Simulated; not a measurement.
### Question
Each is relaxed and computed with PBEsol (plane waves, PAW). Which is the only metal?
(A) CuI, P6_422 (Cu on 3c, I on 3d)
(B) GaSb, P6_422 (Ga on 3c, Sb on 3d)
(C) BAs, P6_422 (B on 3c, As on 3d)
(D) AlP, P6_422 (Al on 3c, P on 3d)

### Answer
B, GaSb, P6_422 (Ga on 3c, Sb on 3d). GaSb: metal; BAs: gap 0.31 eV (indirect); CuI: gap 0.65 eV (indirect); AlP: gap 0.84 eV (indirect). Typed or built starts, not in the databases checked: GaSb, P6_422 (Ga on 3c, Sb on 3d); BAs, P6_422 (B on 3c, As on 3d); CuI, P6_422 (Cu on 3c, I on 3d); AlP, P6_422 (Al on 3c, P on 3d). Not the usual ambient phase: GaSb, P6_422 (Ga on 3c, Sb on 3d); BAs, P6_422 (B on 3c, As on 3d); CuI, P6_422 (Cu on 3c, I on 3d); AlP, P6_422 (Al on 3c, P on 3d). Began spin-polarised and lost the moments: CuI, P6_422 (Cu on 3c, I on 3d). All cells were relaxed under the symmetry of their starts (and spin orders); stability against distortions was not tested throughout. Scalar-relativistic: spin–orbit coupling is off unless named, which matters more the heavier the elements.

Potentials: the earlier of the program's two PAW sets. The files were generated under PBE; for other functionals the program regenerates the frozen cores, and for LDA and PBEsol the local potential too.
